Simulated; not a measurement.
CmTlS2 in the NaFeO2-type structure

Level of theory: DFT, PBE+U (U_eff = 4 eV on Cm 5f), scalar-relativistic, collinear spin; plane waves to 420 eV with PAW datasets, 6×6×6 k-mesh, Gaussian smearing of 0.05 eV. The datasets are the program's generated set soft_2.

```
Tl Cm S
1.0
     2.07086    1.19561    7.52687
    -2.07086    1.19561    7.52687
     0.00000   -2.39123    7.52687
Tl Cm S
1 1 2
Direct
  0.50000 0.50000 0.50000
  0.00000 0.00000 0.00000
  0.26603 0.26603 0.26603
  0.73397 0.73397 0.73397
```

This is a trial structure made by placing the elements on a prototype's sites, so it needn't be the stable form.

The geometry is fixed. Moments are started on Cm in several ways. q is the propagation vector of an order in a doubled cell, in units of this cell's reciprocal vectors; doubled cells take an equivalent mesh or are counted from a ferromagnetic run in the same cell, unless said otherwise. Energies count from the first row, the state in which the cell was relaxed.

The starts:
- ferromagnetic
- no spin polarisation
- antiparallel, q = (0, 0, 1/2)
- antiparallel, q = (0, 1/2, 1/2)
- antiparallel, q = (1/2, 1/2, 1/2)

Problem. Which start ends lowest?

Solution. Lowest, alike within 0.5 meV/atom: antiparallel, q = (0, 0, 1/2); antiparallel, q = (0, 1/2, 1/2), though «antiparallel, q = (1/2, 1/2, 1/2)» and «ferromagnetic» lie within 1.1 meV/atom, too near to part.

| start | largest typed moment (μB) | ΔE (meV/atom) | gap on the mesh (eV) | P (GPa) | final spin moments (μB) |
| --- | --- | --- | --- | --- | --- |
| ferromagnetic | 7.43* | 0.0 | 1.27 | 0.0 | Cm 6.76 |
| no spin polarisation | 0.00 | 1719.4 | metal | -1.5 | none |
| antiparallel, q = (0, 0, 1/2) | 7.00* | -1.1 | 1.74 | 0.0 | Cm 6.75, -6.75 |
| antiparallel, q = (0, 1/2, 1/2) | 7.00* | -1.1 | 1.71 | 0.0 | Cm 6.75, -6.75 |
| antiparallel, q = (1/2, 1/2, 1/2) | 7.00* | -0.1 | 1.53 | 0.0 | Cm 6.76, -6.76 |

A star marks runs that didn't start from the typed moments alone: they went on from the state of an earlier run.

The atoms aren't at rest in: no spin polarisation (forces up to 0.17 eV/Å), so relaxing would lower that row.

The row without spin polarisation prices the pairing of the open shell's electrons, in one of several fillings that the shell can take under U, not a magnetic ordering energy.

Only orders that fit these small cells were tried, so the real crystal's order may be another.

These numbers lack spin–orbit coupling. Site moments are of spin, integrated over atomic spheres.

The open shells may stand above their lowest state.

Run times: 7 of the runs behind this (inputs of 4 to 8 atoms) took 14 s to 2.6 min of wall time each (median 69 s), on 2 threads (processor not recorded). Among them: PBE+U single point (5 runs, 4 to 8 atoms), 14 s to 2.6 min each; PBE+U fixed-volume relaxation (4 atoms), 2.3 min. Launch command of the longest: `dft run input.yaml --threads 2 --pin off --max-ram 3072MiB --backend cpu --events-out ev --progress --plain --runs-dir out`. Each time covers all that its run computed. The program was a development build.
